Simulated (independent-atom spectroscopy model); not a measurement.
Model calculation of the angle-resolved photoelectron peak ratio of a uniform film on a substrate, with effective attenuation lengths from TPP-2M inelastic mean free paths (nominal band gaps) corrected for elastic scattering by the single-scattering albedo, Dirac-Hartree-Slater cross sections, magic-angle geometry in the dipole approximation. Angles are from the surface normal. Film ZnSe (4.75 g/cm³) on SrTiO₃ (5.12 g/cm³), photon energy 9251.7 eV, peaks Se 2s (film) and Ti 1s (substrate).

Attenuation lengths: 9.84 nm for the film peak in the film, 5.93 nm for the substrate peak in the film and 5.83 nm in the substrate.

Question: The model is R = R∞·[1 − exp(−d/(L_f cos θ))]/exp(−d/(L_s cos θ)), with L_f and L_s the lengths of the film and substrate peaks in the film, and R∞ = 0.5848 the ratio of the two bulk signals. How thick is the film?

| emission angle (°) | film/substrate ratio |
| --- | --- |
| 0 | 0.0383 |
| 10 | 0.0389 |
| 20 | 0.0409 |
| 30 | 0.0447 |
| 40 | 0.0511 |
| 45 | 0.0558 |
| 50 | 0.0620 |
| 55 | 0.0704 |

Answer: d = 0.60 nm. At normal emission 1 − exp(−d/L_f) = 0.0592 and exp(−d/L_s) = 0.904, which gives R ≈ 0.0383.
